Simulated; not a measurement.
# Is this La5PdBr2 stable against decomposition?

Level of theory: DFT PBE, scalar-relativistic, plane waves, PAW. All cells share a 420 eV cutoff and Γ-centred k meshes spaced at most about 0.3 Å⁻¹ (about 0.25 or finer for metals, 2π included). Spin is collinear in cells that carry moments; the others ran without spin or lost their moments.

Energies over the elements count from the elements' standard structures at the same level, with no fitted energy shifts. The references include crystalline Br.

All energies are static (0 K, no zero-point motion). Weakly bound directions are ill-defined at this level, which has no dispersion term (LaBr2 P6_3/mmc). In La5PdBr2 P6/mmm an odd number of electrons in the primitive cell allows no gap without spin; a larger cell or a magnetic state could open one. A magnetic state wasn't ruled out in cells without spin, among them La5PdBr2 P6/mmm. The reference form of Br is held partly by dispersion forces, which this level lacks. The magnetic state reached may not be the lowest.

The competitors are the elements and 9 reference phases of this chemical system (from databases or known types, among them La2Br5, La3Pd4, La7Pd3, LaBr2, LaBr3, LaPd, LaPd3, LaPd5), relaxed at the same level; some compounds that the Crystallography Open Database lists (LaPd2) aren't among them, so the margin is a lower bound.

The candidate was reached from: random cell.

```
La Pd Br
1.0
     5.48117    0.00000    0.00000
    -2.74059    4.74684    0.00000
     0.00000    0.00000    8.86592
La Pd Br
5 1 2
Direct
  0.33333 0.66667 0.34012
  0.66667 0.33333 0.34012
  0.66667 0.33333 0.65989
  0.33333 0.66667 0.65989
  0.00000 0.00000 0.00000
  0.00000 0.00000 0.50000
  0.33333 0.66667 0.00000
  0.66667 0.33333 0.00000
```

Task: Is it stable, and against what?

Result: Not stable. Its formation energy is -0.502 eV/atom. The lowest competing mixture at this composition is this:

```
 phase         space group             source  share of atoms  ΔE_f (eV/atom)
    La                   -            element          0.2083           0.000
 LaBr2  P6_3/mmc (No. 194)  Materials Project          0.3750          -1.814
La7Pd3    P6_3mc (No. 186)  Materials Project          0.4167          -0.512
```

The mixture lies at -0.894 eV/atom, and the candidate lies at least 0.39 eV/atom above it. The candidate matches no cell in the subsets of the Crystallography Open Database and the Materials Project at hand. The margin is far too high for a likely synthesis.
